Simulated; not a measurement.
SrZrO₃:
```yaml
crystal:
  lattice:
    - [2.90285, 1.67596, 4.70832]
    - [-2.90285, 1.67596, 4.70832]
    - [0.00000, -3.35192, 4.70832]
  atoms:
    - { symbol: Sr, position: [0.26686, 0.26686, 0.26686] }
    - { symbol: Sr, position: [0.76686, 0.76686, 0.76686] }
    - { symbol: Zr, position: [0.01158, 0.01158, 0.01158] }
    - { symbol: Zr, position: [0.51158, 0.51158, 0.51158] }
    - { symbol: O, position: [0.75313, 0.18926, 0.32946] }
    - { symbol: O, position: [0.32946, 0.75313, 0.18926] }
    - { symbol: O, position: [0.18926, 0.32946, 0.75313] }
    - { symbol: O, position: [0.82946, 0.68926, 0.25313] }
    - { symbol: O, position: [0.25313, 0.82946, 0.68926] }
    - { symbol: O, position: [0.68926, 0.25313, 0.82946] }
```

Relaxed with PBEsol. Special points in fractions of this cell's reciprocal vectors: Γ (0.000, 0.000, 0.000); T (0.500, 0.500, 0.500); H2 (0.749, 0.251, 0.500); H0 (0.500, -0.251, 0.251); L (0.500, 0.000, 0.000); S0 (0.376, -0.376, 0.000); S2 (0.624, 0.000, 0.376); F (0.500, 0.000, 0.500).

Problem. List the band energies nearest the valence-band maximum at these points for plane-wave PAW PBEsol.

Solution. In eV from the valence-band maximum; about four levels below and three above (degenerate sets whole), none deeper than 8.9 eV; points with the same levels are listed once.

```csv
k,below,above
Γ,-0.27 -0.27 -0.22 -0.22 -0.07,3.75 3.83 3.83
T,-0.64 -0.64 -0.64 -0.64 -0.53 -0.53,5.38 5.38 5.44 5.44 5.44 5.44
H2,-0.48 -0.48 -0.32 -0.32,4.91 4.91 5.63 5.63
L,-0.42 -0.42 -0.29 -0.29,5.18 5.18 5.43 5.43
S0,-0.69 -0.55 -0.48 -0.08,4.54 5.21 5.59
F,-0.59 -0.27 -0.23 0.00,4.07 5.20 5.65
```

Space group R3c. The start of the workflow was typed in or built on a structure type; neither database checked (COD, Materials Project) lists it. COD files the formula under space group No. 62, 63, 221, so this cell is another polymorph or a model. Whether it is the stable phase at ambient conditions was not checked. The PBEsol relaxation kept the symmetry of its start; of distortions, only those at the zone centre were tested. No spin polarisation was allowed. Scalar-relativistic: spin–orbit coupling is off unless named, which matters more the heavier the elements.

Potentials: the later of the program's two PAW sets.
